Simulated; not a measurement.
Q: Monolayer Ti3C2Te2 (P-3m1 in the vacuum cell, 7 atoms; central Ti bonded to 6 C, outer Ti to 3 C and 3 Te, C to 6 Ti (octahedral), Te to 3 Ti and lying in line with the central Ti along the normal) is relaxed with PBE (plane waves, PAW). What in-plane lattice and thickness result?

A: a = 3.233 Å; 8.94 Å between the outermost nuclei.

Electronic character: metallic. Work function: 4.14 eV. Gap with spin–orbit coupling: none.

The layer was typed in or built on a layer type; whether it exists free-standing was not checked. The PBE relaxation kept the symmetry of its start; whether a distortion lowers the energy is not shown. The run is not spin-polarised. Spin–orbit coupling is left out wherever it is not named.

Potentials: the later of the program's two PAW sets.
